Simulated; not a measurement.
Task: BeF$_{2}$ in space group P3_121 (No. 152; Be on 3a, F on 6c) is relaxed with DFT-PBEsol with PAW potentials. What lattice parameters of the conventional cell result?

Result: a = 4.754 Å, c = 5.204 Å.

Task: Give the free coordinates with the occupied sites.

Result: In one choice of origin and axes:

```csv
atom,site,symmetry,x,y,z
Be,3a,.2.,0.5304,0.5304,0.0000
F,6c,1,0.4150,0.2682,0.2145
```

Task: Is it a metal or does it have a gap at this level?

Result: A gap of 8.38 eV, indirect.

The first step of the workflow began from a Materials Project structure, measured or hypothetical; the Crystallography Open Database files this formula in space group No. 152, but the cells were not matched. Its standing as an ambient phase is unchecked. The cell was relaxed with PBEsol under the symmetry of its start; whether a distortion lowers the energy is not shown.

Potentials: the later of the program's two PAW sets.
